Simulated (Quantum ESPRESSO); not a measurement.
Field gradients of LiPF6 from PBE PAW (JTH datasets; density from pw.x of a modified build of Quantum ESPRESSO, gradients reconstructed from it by a script), 22.5 Ha, k-mesh 6×6×6 through Γ:

```
CELL_PARAMETERS angstrom
      2.40127     1.38637     4.15377
     -2.40127     1.38637     4.15377
      0.00000    -2.77274     4.15377
ATOMIC_POSITIONS crystal
  Li 0.50000 0.50000 0.50000
  P  0.00000 0.00000 0.00000
  F  0.67392 0.88306 0.21864
  F  0.32608 0.11694 0.78136
  F  0.21864 0.67392 0.88306
  F  0.78136 0.32608 0.11694
  F  0.88306 0.21864 0.67392
  F  0.11694 0.78136 0.32608
```
The geometry is a computed Materials Project entry, not a measured one. It is LiPF6 in R-3; whether this form has been observed was not checked. Stability against distortions was not tested. Forces on the atoms reach 0.46 eV/Å at this level.

Vzz is the sum of three terms, each taken along its main axis: the smooth valence density, the ions (nucleus and frozen core) with the augmentation charges of all other spheres, and the all-electron minus smooth density in the atom's own sphere. The split hangs on the datasets.  Cores are frozen. Against all-electron runs on small test molecules, this scheme's |Vzz| missed by −6 to +4 % (−29 % in KF) on F.

| site | smooth valence density | ions and other spheres | own sphere | Vzz (a.u.) |
|---|---|---|---|---|
| F (atoms 3, 4, 5, 6, 7, 8) | -0.154 | 0.519 | (withheld) | (withheld) |

Task: Fill in the missing entries.

Result: 
- F (atoms 3, 4, 5, 6, 7, 8), own sphere: 1.708
- F (atoms 3, 4, 5, 6, 7, 8), Vzz (a.u.): 2.073
